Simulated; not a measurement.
Relaxed-ion elastic tensor of In$_{2}$O$_{3}$ (corundum, R-3c) in GPa (Voigt order), DFT-PBEsol with PAW potentials; density 7.23 g/cm³, 12.75 Å³ per atom.

```json
[
 {"": "1", "1": "282", "2": "151", "3": "113", "4": "7.3", "5": "0.0", "6": "0.0"},
 {"": "2", "1": "151", "2": "282", "3": "113", "4": "-7.3", "5": "0.0", "6": "0.0"},
 {"": "3", "1": "113", "2": "113", "3": "209", "4": "0.0", "5": "0.0", "6": "0.0"},
 {"": "4", "1": "7.3", "2": "-7.3", "3": "0.0", "4": "60.6", "5": "0.0", "6": "0.0"},
 {"": "5", "1": "0.0", "2": "0.0", "3": "0.0", "4": "0.0", "5": "60.6", "6": "7.3"},
 {"": "6", "1": "0.0", "2": "0.0", "3": "0.0", "4": "0.0", "5": "7.3", "6": "65.7"}
]
```

Problem. Is the crystal mechanically stable?

Solution. Yes: the smallest eigenvalue of C is 55.4 GPa.

Problem. Work out the Voigt, Reuss and Hill averages.

Solution. K_V = 170, K_R = 163, K_H = 166; G_V = 63.8, G_R = 62.5, G_H = 63.1 GPa.

Problem. Give Young's modulus, Poisson's ratio, Pugh's ratio and the universal anisotropy index.

Solution. E = 9KG/(3K + G) = 168 GPa; ν = 0.33; K/G = 2.64 (ductile by the Pugh limit of 1.75); A_U = 5G_V/G_R + K_V/K_R − 6 = 0.14.

Problem. Estimate the sound speeds and the Debye temperature.

Solution. v_l = √((K + 4G/3)/ρ) = 5890 m/s, v_t = √(G/ρ) = 2950 m/s, mean 3310 m/s; Θ = (h/k)(3n/4πV)^(1/3) v_m = 422 K.

Problem. Solve the Christoffel equation for the three sound speeds along x, y, z.

Solution. Eigenvalues of C_ijkl n_j n_l equal ρv². In km/s, slowest first: x 2.77, 3.13, 6.24; y 2.89, 3.01, 6.25; z 2.90, 2.90, 5.38.

Problem. How much does each axis shrink under pressure?

Solution. Linear compressibilities β_i = Σ_j S_ij (j = 1 to 3): x 1.5, y 1.5, z 3.2 per TPa.

The first step of the workflow began from a Materials Project structure, measured or hypothetical; the Crystallography Open Database files this formula in space group No. 167, but the cells were not matched. It is not the phase usual at ambient conditions (space group No. 206). The cell was relaxed with PBEsol under the symmetry of its start; whether a distortion lowers the energy is not shown.

Potentials: the earlier of the program's two PAW sets. The files were generated under PBE; for other functionals the program regenerates the frozen cores, and for LDA and PBEsol the local potential too.
